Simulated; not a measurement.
Crystals of one structure type (diamond), relaxed and computed with plane-wave PAW r²SCAN+D4.

| crystal | a (Å) | gap (eV) |
|---|---|---|
| C | … | … |
| Si | 5.429 | 0.76 |
| Ge | 5.656 | 0.46 |
| Sn | 6.543 | none |

**Question.** Fill in the missing entries.

**Answer.** 
- C, a (Å): 3.555
- C, gap (eV): 4.37

Not the usual ambient phase: Sn, diamond. All cells were relaxed under the symmetry of their starts (and spin orders); stability against distortions was not tested throughout. Scalar-relativistic: spin–orbit coupling is off unless named, which matters more the heavier the elements.

Potentials: the later of the program's two PAW sets.
